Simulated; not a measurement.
The cell whose phonons are given is a generated cell of Ir: the first start was made by placing the elements on the sites of a structure type, and the end was not matched to a known phase here, so it may be hypothetical. Known forms of Ir include space group No. 225.

Phonons of a relaxed structure of Ir by density-functional perturbation theory (low response-accuracy setting, no LO–TO term) at Γ and zone-boundary points with q components 0 or ½ of the primitive reciprocal vectors. All values below come from r2SCAN (plane waves to 500 eV, PAW, scalar-relativistic). Γ-centred k-mesh 12×12×18, Fermi–Dirac smearing 0.05 eV. The values are rounded to 5 cm⁻¹; in metals and narrow-gap cells they move by 10 % and more with mesh and smearing.

```xyz
3
Lattice="4.3503 0.0000 0.0000 -2.1752 3.7675 0.0000 0.0000 0.0000 2.6825" Properties=species:S:1:pos:R:3 pbc="T T T"
Ir     0.0000     0.0000     0.0000
Ir     0.0000     2.5117     1.3412
Ir     2.1752     1.2558     1.3412
```

Space group P6/mmm (No. 191).

```csv
q,wavenumbers (cm⁻¹; i marks imaginary)
Γ,"0 (×3), 95 (×2), 100, 140, 185 (×2)"
"M (½, 0, 0)","40 (×2), 60, 65, 75, 95, 145, 180, 210"
"A (0, 0, ½)","75 (×4), 120, 145, 165, 185 (×2)"
"L (½, 0, ½)","60i, 70, 85, 130, 135, 150, 155, 170, 185"
```

Task: What do these wavenumbers say about the structure?

Result: It is dynamically unstable: imaginary modes at L (½, 0, ½) (60i cm⁻¹).

Task: The atoms are displaced along the most unstable mode at L (½, 0, ½) (largest move 0.15 Å) and cell and atoms are relaxed. What results?

Result: The pattern moves Ir by 1.00 (largest amplitude of each element, relative to the largest of all) and lowers the symmetry to Ibam (No. 72) in a cell of 6 atoms. On relaxation it does not go back: it reaches Ibam (No. 72), 0.11 eV/atom below the parent; volume +0.8 %.

The relaxed cell, a hypothetical form of Ir (the element is face-centred cubic), has the orthorhombic space group Ibam (No. 72), Pearson symbol oI12. Lattice parameters: a = 4.8281 Å, b = 7.0395 Å, c = 5.2164 Å, α = 90.00°, β = 90.00°, γ = 90.00°. Ir1 on 4a is surrounded by 10 Ir at 2.608–2.675 Å and 4 Ir at 3.364 Å. Ir2 on 8j sees 9 Ir at 2.600–2.749 Å and 2 Ir at 3.364 Å (no clear gap to further neighbours). (Neighbours: up to the widest gap in distance over summed covalent radii, below 1.35, at either atom.)
(The calculation used a cell of 6 atoms; values per cell refer to that cell.)

The calculations were run without spin polarisation.
